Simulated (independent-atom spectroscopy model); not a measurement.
# X-ray reflectivity of MoS₂ / GaAs

Simulated: specular X-ray reflectivity by Parratt recursion with Névot-Croce roughness and Henke factors; no beam divergence or background; θ is the grazing angle of incidence, not 2θ. Photon energy 8047.8 eV; layers from the top.

```
layer  density (g/cm³)  thickness (nm)  roughness of its top (nm)
 MoS₂             4.64             7.8                       0.91
 GaAs             5.32       substrate                       0.76
```

(θ (°), log₁₀ R): (0.100, -0.02), (0.150, -0.03), (0.200, -0.04), (0.250, -0.06), (0.300, -0.16), (0.350, -1.08), (0.400, -1.51), (0.450, -1.80), (0.500, -2.03), (0.550, -2.24), (0.600, -2.45), (0.650, -2.66), (0.700, -2.88), (0.750, -3.09), (0.800, -3.31), (0.850, -3.50), (0.900, -3.66), (0.950, -3.80), (1.000, -3.93), (1.050, -4.06), (1.100, -4.21), (1.150, -4.36), (1.200, -4.54), (1.250, -4.73), (1.300, -4.94), (1.350, -5.14), (1.400, -5.32), (1.450, -5.48), (1.500, -5.62), (1.550, -5.74), (1.600, -5.86), (1.650, -6.01), (1.700, -6.17), (1.750, -6.36), (1.800, -6.58), (1.850, -6.83), (1.900, -7.07), (1.950, -7.30), (2.000, -7.49), (2.050, -7.63)

The reflectivity stays below one half from 0.35° on. Away from its ends the grid shows no minima deeper than 0.02 in log₁₀ R, and log₁₀ R is -7.6 at 2.05°.
